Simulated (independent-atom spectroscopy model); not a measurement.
# X-ray reflectivity of MoS₂ / Pd / VO₂ / W / SiC

Simulated: specular X-ray reflectivity by Parratt recursion with Névot-Croce roughness and Henke factors; no beam divergence or background; θ is the grazing angle of incidence, not 2θ. Photon energy 10000 eV; layers from the top.

| layer | density (g/cm³) | thickness (nm) | roughness of its top (nm) |
| --- | --- | --- | --- |
| MoS₂ | 4.72 | 2.19 | 0.72 |
| Pd | 11.92 | 43.5 | 0.28 |
| VO₂ | 3.89 | 21.4 | 0.6 |
| W | 19 | 44.2 | 0.74 |
| SiC | 3.21 | substrate | 0.27 |

(θ (°), log₁₀ R): (0.060, -0.01), (0.070, -0.01), (0.080, -0.01), (0.090, -0.01), (0.100, -0.01), (0.110, -0.01), (0.120, -0.02), (0.130, -0.02), (0.140, -0.02), (0.150, -0.02), (0.160, -0.02), (0.170, -0.02), (0.180, -0.03), (0.190, -0.03), (0.200, -0.03), (0.210, -0.03), (0.220, -0.03), (0.230, -0.04), (0.240, -0.04), (0.250, -0.04), (0.260, -0.05), (0.270, -0.05), (0.280, -0.06), (0.290, -0.06), (0.300, -0.07), (0.310, -0.08), (0.320, -0.08), (0.330, -0.10), (0.340, -0.11), (0.350, -0.14), (0.360, -0.18), (0.370, -0.26), (0.380, -0.42), (0.390, -0.55), (0.400, -0.84), (0.410, -0.75), (0.420, -1.24), (0.430, -0.85), (0.440, -1.06), (0.450, -2.02)

The reflectivity stays below one half from 0.38° on. Away from its ends the grid shows 2 minima deeper than 0.02 in log₁₀ R, and log₁₀ R is -2.0 at 0.45°. Above the critical angle this step would barely resolve the fastest fringes.
